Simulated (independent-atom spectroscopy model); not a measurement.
X-ray reflectivity of GaP / V / Be / SiC

Model calculation of the specular X-ray reflectivity by Parratt recursion with Névot-Croce roughness and Henke factors; no beam divergence or background; θ is the grazing angle of incidence, not 2θ. Photon energy 10000 eV; layers from the top.

| layer | density (g/cm³) | thickness (nm) | roughness of its top (nm) |
| --- | --- | --- | --- |
| GaP | 3.85 | 1.85 | 0.47 |
| V | 5.98 | 11.6 | 0.62 |
| Be | 1.73 | 5.35 | 0.99 |
| SiC | 3.21 | substrate | 0.81 |

```
θ (°)  log₁₀ R
 0.09    -0.01
 0.13    -0.02
 0.17    -0.04
 0.21    -0.13
 0.25    -0.19
 0.29    -0.35
 0.33    -0.79
 0.37    -1.95
 0.41    -2.15
 0.45    -1.70
 0.49    -1.83
 0.53    -2.27
 0.57    -3.05
 0.61    -3.55
 0.65    -3.35
 0.69    -3.33
 0.73    -3.33
 0.77    -3.39
 0.81    -3.67
 0.85    -4.44
 0.89    -4.96
 0.93    -4.11
 0.97    -4.00
 1.01    -4.27
 1.05    -5.15
 1.09    -5.51
 1.13    -4.72
 1.17    -4.63
 1.21    -4.83
 1.25    -5.09
 1.29    -5.08
 1.33    -5.03
 1.37    -5.10
 1.41    -5.17
 1.45    -5.11
 1.49    -5.07
 1.53    -5.15
 1.57    -5.32
 1.61    -5.45
 1.65    -5.44
 1.69    -5.41
 1.73    -5.48
 1.77    -5.61
 1.81    -5.73
 1.85    -5.79
 1.89    -5.84
 1.93    -5.92
 1.97    -6.04
 2.01    -6.13
 2.05    -6.21
```

The reflectivity stays below one half from 0.29° on. Away from its ends the grid shows 7 minima deeper than 0.02 in log₁₀ R, and log₁₀ R is -6.2 at 2.05°.
